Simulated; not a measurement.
AcSb in the zincblende structure

Method: r²SCAN, scalar-relativistic; no spin polarisation; PAW, 600 eV, 6×6×6 k-mesh, Gaussian smearing of 0.05 eV. The datasets are the program's generated set soft_2.

```
CELL_PARAMETERS angstrom
0.00000 3.76108 3.76108
3.76108 0.00000 3.76108
3.76108 3.76108 0.00000
ATOMIC_POSITIONS crystal
Ac 0.00000 0.00000 0.00000
Sb 0.25000 0.25000 0.25000
```

The start was a prototype's sites filled with these elements, not a measured cell.

The cell above was scaled in volume, its shape and atoms being fixed by the lattice's symmetry. Energies are counted from the cell above.

Cell and atoms are those of this level's equilibrium.

| V (Å³/atom) | ΔE (meV/atom) | P (GPa) | gap on the mesh (eV) |
| --- | --- | --- | --- |
| 51.07 | ? | ? | ? |
| 52.14 | 2.2 | 0.7 | 1.60 |
| 53.20 | 0.0 | 0.0 | 1.62 |
| 54.27 | 2.1 | -0.6 | 1.64 |
| 55.33 | 8.0 | -1.2 | 1.66 |
| 56.93 | 23.3 | -1.9 | 1.68 |

Q: Fill in the withheld row.

A: ΔE (meV/atom): 9.1, P (GPa): 1.4, gap on the mesh (eV): 1.58.

Q: What do the points give for the equilibrium volume, the bulk modulus and its pressure derivative (third-order Birch–Murnaghan)?

A: V0 = 53.20 Å³/atom, B0 = 32 GPa, B0′ = 3.9.

B0·V0 = 32.0 GPa × 53.20 Å³ = 10.63 eV/atom sets the scale: near the minimum ΔE ≈ ½ B0 V0 x², with x = V/V0 − 1, and a pressure of 0.3 GPa squeezes the volume by about 1 %. At the ends of the curve: x = −4.0 % predicts 8.5 meV/atom and the run gives 9.1; x = +7.0 % predicts 26.0 meV/atom and the run gives 23.3. The curve is steeper than the parabola on the compressed side and flatter on the expanded side: the bulk modulus rises with pressure.

Kohn–Sham gaps of semilocal functionals lie under measured ones, often by a third or more. For elements this heavy, spin–orbit coupling would shift levels and gaps; it isn't included here.

Cost: 6 of the runs behind this (r2SCAN single point; inputs of 2 atoms) took 7.7 to 42 s of wall time each (median 9.8 s), on 2 threads of Arm Neoverse V1. Launch command: `dft run input.yaml --threads 2 --pin off --max-ram 3072MiB --backend cpu --events-out ev --progress --plain --runs-dir out`. The hosts were shared, so the times are rough. The program was a development build.
